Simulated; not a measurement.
Crystals of one structure type (rock salt), relaxed and computed with r²SCAN (plane waves, PAW).

```tsv
crystal	a (Å)	ΔH_f (eV/atom)	B₀ by P(V) fit (GPa)
MoRu	5.072	0.90	230
MoPd	(withheld)	(withheld)	(withheld)
TeMo	5.549	0.92	118
MoPt	5.216	0.73	213
```

Question: What belongs in the gaps?

Answer: 
- MoPd, a (Å): 5.184
- MoPd, ΔH_f (eV/atom): 1.17
- MoPd, B₀ by P(V) fit (GPa): 184

Typed or built starts, not in the databases checked: MoRu, rock salt; MoPd, rock salt; TeMo, rock salt; MoPt, rock salt. Unstable at this level: MoRu, rock salt; MoPd, rock salt; TeMo, rock salt. All cells were relaxed under the symmetry of their starts (and spin orders); stability against distortions was not tested throughout. Rows with no word on spin ran without spin polarisation. Spin–orbit coupling is left out wherever it is not named.

Potentials: the earlier of the program's two PAW sets.

Formation energies count from the lowest solids of the elements computed at the same level, not from gases.
